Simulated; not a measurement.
Problem. BaBrF in space group P4/nmm (No. 129; Ba on 2c, Br on 2c, F on 2a) is relaxed with the unnamed program at the r²SCAN level (PAW). What lattice parameters of the conventional cell result?

Solution. a = 4.526 Å, c = 7.470 Å.

Problem. Give the free coordinates with the occupied sites.

Solution. In one choice of origin and axes:

```
atom  site  symmetry       x       y       z
----  ----  --------  ------  ------  ------
Ba      2c       4mm  0.5000  0.0000  0.1902
Br      2c       4mm  0.0000  0.5000  0.3490
F       2a      -4m2  0.0000  0.0000  0.0000
```

Problem. Is it a metal or does it have a gap at this level?

Solution. A gap of 5.41 eV, direct.

The first step of the workflow began from a Materials Project structure, measured or hypothetical; the Crystallography Open Database files this formula in space group No. 129, but the cells were not matched. Whether it is the stable phase at ambient conditions was not checked. The r²SCAN relaxation kept the symmetry of its start; its stability against distortions is not shown here. Spin–orbit coupling is left out wherever it is not named.

Potentials: the later of the program's two PAW sets.
